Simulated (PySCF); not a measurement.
## OZr (SMILES [O]=[Zr]): values from several kinds of calculation

| quantity | value | level | conditions |
|---|---|---|---|
| dipole moment | 2.89 D | CAM-B3LYP/def2-TZVPD, PySCF | [1] |
| dipole moment | 2.78 D | CAM-B3LYP/def2-TZVPD, PySCF | [2] |
| dipole moment | 2.61 D | PBE0/def2-TZVPD, PySCF | [1] |
| highest occupied level | -6.35 eV | CAM-B3LYP/def2-TZVPD, PySCF | [1] |
| highest occupied level | -6.32 eV | CAM-B3LYP/def2-TZVPD, PySCF | [2] |
| highest occupied level | -5.33 eV | PBE0/def2-TZVPD, PySCF | [1] |
| mean static polarisability | 100 bohr³ | CAM-B3LYP/def2-TZVPD, PySCF | [1] |
| mean static polarisability | 100 bohr³ | CAM-B3LYP/def2-TZVPD, PySCF | [2] |
| mean static polarisability | 104 bohr³ | PBE0/def2-TZVPD, PySCF | [1] |
| orbital gap | 4.52 eV | CAM-B3LYP/def2-TZVPD, PySCF | [2] |
| orbital gap | 4.52 eV | CAM-B3LYP/def2-TZVPD, PySCF | [1] |
| orbital gap | 2.14 eV | PBE0/def2-TZVPD, PySCF | [1] |

[1] gas phase, geometry B3LYP-D3(BJ)/def2-TZVPD. [2] gas phase, geometry PBE0-D3(BJ)/def2-TZVPD.

All rows are for the closed-shell singlet. Levels differ between rows, so values are not all on one footing.
